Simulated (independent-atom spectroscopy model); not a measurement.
Ion backscattering of Rb₂YCuCl₆

Material: Rb₂YCuCl₆, density 3.139 g/cm³ (from a DFT-relaxed cell). Simulated ion backscattering from a thin film (Rutherford cross sections with L'Ecuyer screening, mean atomic weights, no energy loss or resonances); ideal resolution, and atoms about as light as the ion give no peak.

Conditions: 1.5 MeV ⁴He ions, scattering angle 170°.

| energy (keV) | assignment | relative intensity | kinematic factor | cross section (b/sr) |
| --- | --- | --- | --- | --- |
| 956 | Cl | 62.3 | 0.6375 | 0.657 |
| 1168 | Cu | 30.7 | 0.7785 | 1.94 |
| 1245 | Rb | 100.0 | 0.8302 | 3.16 |
| 1254 | Y | 55.5 | 0.8362 | 3.51 |

Q: How do the shares of the listed intensity compare with the atomic fractions?

A: Rb: 40.2 % of the intensity, 20.0 % of the atoms; Cl: 25.1 % of the intensity, 60.0 % of the atoms; Y: 22.3 % of the intensity, 10.0 % of the atoms; Cu: 12.3 % of the intensity, 10.0 % of the atoms. The Rutherford cross section grows roughly as Z².
